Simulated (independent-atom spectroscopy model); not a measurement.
**X-ray reflectivity of Hf / Nb / SnO₂ / CdTe / SiO₂**

Calculated: specular X-ray reflectivity by Parratt recursion with Névot-Croce roughness and Henke factors; no beam divergence or background; θ is the grazing angle of incidence, not 2θ. Photon energy 8047.8 eV; layers from the top.

```
layer  density (g/cm³)  thickness (nm)  roughness of its top (nm)
   Hf            11.88            33.2                       0.94
   Nb             8.09            12.8                       0.79
 SnO₂             6.01            9.37                       0.13
 CdTe             5.71            18.3                       0.64
 SiO₂              2.2       substrate                       0.67
```

```
θ (°)  log₁₀ R
 0.06    -0.01
 0.07    -0.01
 0.08    -0.01
 0.09    -0.02
  0.1    -0.02
 0.11    -0.02
 0.12    -0.02
 0.13    -0.02
 0.14    -0.03
 0.15    -0.03
 0.16    -0.03
 0.17    -0.03
 0.18    -0.03
 0.19    -0.04
  0.2    -0.04
 0.21    -0.04
 0.22    -0.04
 0.23    -0.05
 0.24    -0.05
 0.25    -0.05
 0.26    -0.06
 0.27    -0.06
 0.28    -0.06
 0.29    -0.07
  0.3    -0.07
 0.31    -0.08
 0.32    -0.08
 0.33    -0.09
 0.34    -0.10
 0.35    -0.10
 0.36    -0.11
 0.37    -0.13
 0.38    -0.14
 0.39    -0.16
  0.4    -0.18
 0.41    -0.22
 0.42    -0.28
 0.43    -0.37
 0.44    -0.50
 0.45    -0.65
```

The reflectivity stays below one half from 0.43° on. Away from its ends the grid shows no minima deeper than 0.02 in log₁₀ R, and log₁₀ R is -0.6 at 0.45°.
